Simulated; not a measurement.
Simulated powder pattern, Cu Kα, λ = 1.54184 Å (kinematic, ideal powder, no thermal factors, no anomalous dispersion; the 30 strongest lines at most, above 1 %, up to 2θ = 90°):

| 2θ (°) | d (Å) | I/Imax (%) |
|---|---|---|
| 17.69 | 5.014 | 62 |
| 25.56 | 3.484 | 100 |
| 35.69 | 2.516 | 32 |
| 35.82 | 2.507 | 23 |
| 36.02 | 2.494 | 95 |
| 37.11 | 2.423 | 36 |
| 40.40 | 2.233 | 4.4 |
| 40.51 | 2.227 | 8.4 |
| 41.39 | 2.181 | 9.9 |
| 51.70 | 1.768 | 8.5 |
| 52.43 | 1.745 | 22 |
| 58.40 | 1.580 | 21 |
| 60.19 | 1.537 | 5.7 |
| 62.10 | 1.495 | 5.8 |
| 64.03 | 1.454 | 13 |
| 64.28 | 1.449 | 12 |
| 66.18 | 1.412 | 22 |
| 67.46 | 1.388 | 7.8 |
| 68.16 | 1.376 | 4.0 |
| 69.11 | 1.359 | 6.5 |
| 70.12 | 1.342 | 8.6 |
| 76.38 | 1.247 | 7.3 |
| 76.61 | 1.244 | 17 |
| 77.60 | 1.230 | 5.1 |
| 78.57 | 1.218 | 3.3 |
| 79.05 | 1.211 | 3.7 |
| 83.17 | 1.161 | 4.9 |
| 86.99 | 1.120 | 9.1 |
| 87.64 | 1.113 | 4.6 |
| 89.87 | 1.091 | 3.9 |

The pattern belongs to a structure relaxed with plane-wave PAW PBE+D3(BJ).

Which of these materials gives this?
A. Y2N, P4/mmm (Y on 1a, Y on 1d, N on 1c)
B. SiNF, Pmn2_1 (Si on 2a, N on 2a, F on 2a)
C. SiGeBN, R3m (B on 3a, N on 3a, Ge on 3a, Si on 3a)
D. B3HN3, Cmc2_1 (Pearson symbol oS28)

B, SiNF, Pmn2_1 (Si on 2a, N on 2a, F on 2a)

Give the lattice parameters.

a = 2.908 Å, b = 5.014 Å, c = 4.845 Å.

The start of the workflow was typed in or built on a structure type; neither database checked (COD, Materials Project) lists it. Whether it is the stable phase at ambient conditions was not checked. The PBE+D3(BJ) relaxation kept the symmetry of its start; its stability against distortions is not shown here. The volume moved by -38 % from the start of the relaxation.

Potentials: the earlier of the program's two PAW sets.
